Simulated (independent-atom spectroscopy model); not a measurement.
X-ray reflectivity of Ru / B₄C / Si

Model calculation of the specular X-ray reflectivity by Parratt recursion with Névot-Croce roughness and Henke factors; no beam divergence or background; θ is the grazing angle of incidence, not 2θ. Photon energy 8047.8 eV; layers from the top.

```tsv
layer	density (g/cm³)	thickness (nm)	roughness of its top (nm)
Ru	12.06	3.87	0.96
B₄C	2.28	3.81	0.14
Si	2.33	substrate	0.14
```

(θ (°), log₁₀ R): (0.100, -0.02), (0.150, -0.03), (0.200, -0.04), (0.250, -0.16), (0.300, -0.27), (0.350, -0.38), (0.400, -0.49), (0.450, -0.60), (0.500, -0.73), (0.550, -0.86), (0.600, -1.00), (0.650, -1.16), (0.700, -1.32), (0.750, -1.50), (0.800, -1.69), (0.850, -1.89), (0.900, -2.11), (0.950, -2.34), (1.000, -2.59), (1.050, -2.85), (1.100, -3.10), (1.150, -3.31), (1.200, -3.43), (1.250, -3.47), (1.300, -3.46), (1.350, -3.43), (1.400, -3.41), (1.450, -3.41), (1.500, -3.41), (1.550, -3.44), (1.600, -3.47), (1.650, -3.51), (1.700, -3.57), (1.750, -3.62), (1.800, -3.69), (1.850, -3.75), (1.900, -3.82), (1.950, -3.89), (2.000, -3.95), (2.050, -4.02), (2.100, -4.07), (2.150, -4.13), (2.200, -4.18), (2.250, -4.23), (2.300, -4.27), (2.350, -4.31), (2.400, -4.35), (2.450, -4.39), (2.500, -4.42), (2.550, -4.45), (2.600, -4.49), (2.650, -4.52), (2.700, -4.55), (2.750, -4.58), (2.800, -4.61), (2.850, -4.64), (2.900, -4.68), (2.950, -4.71), (3.000, -4.75), (3.050, -4.79)

The reflectivity stays below one half from 0.35° on. Away from its ends the grid shows 1 minimum deeper than 0.02 in log₁₀ R, and log₁₀ R is -4.8 at 3.05°.
